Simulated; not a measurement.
## Co: one structure

```xyz
1
Lattice="2.3404 0.0000 0.0000 0.0000 2.3404 0.0000 0.0000 0.0000 2.3404" Properties=species:S:1:pos:R:3 pbc="T T T"
Co     0.0000     0.0000     0.0000
```

### Question
Find the space group, the conventional cell and the occupied Wyckoff positions.

### Answer
Cubic, point group m-3m, Pearson symbol cP1, simple cubic structure; the primitive cell holds 1 atom. Sites, in one of the equivalent choices of origin:

Space group Pm-3m (No. 221); a = 2.3404 Å, b = 2.3404 Å, c = 2.3404 Å, α = 90.00°, β = 90.00°, γ = 90.00°

```
atom  site  symmetry       x       y       z
----  ----  --------  ------  ------  ------
Co      1a      m-3m  0.0000  0.0000  0.0000
```

Cell and atoms are relaxed ones (PBE, magnetic, in a state not proven the lowest, no dispersion term). The cell is a decorated prototype, which may or may not be a known phase. (spglib and pymatgen; tolerance 0.01 Å.)
